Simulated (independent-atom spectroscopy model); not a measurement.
**Neutron scattering length density of BaP₄Au₂**

Material: BaP₄Au₂, density 6.9 g/cm³ (from a cell in the Crystallography Open Database). Calculated from tabulated bound coherent scattering lengths (real part) and cross sections, with absorption scaled as 1/v; nuclear scattering only.

Wavelength 2.36 Å.

```
Scattering length density                                : 2.62 × 10⁻⁶ Å⁻²
Critical q                                               : 0.0115 Å⁻¹
Absorption coefficient                                   : 1.66 cm⁻¹
Incoherent coefficient                                   : 0.00653 cm⁻¹
N × coherent cross section (no crystal structure)        : 0.197 cm⁻¹
1/e length, absorption and incoherent                    : 6.01 mm
X-ray scattering length density at Cu Kα (rₑNΣf₁, Henke) : 47.5 × 10⁻⁶ Å⁻²
```
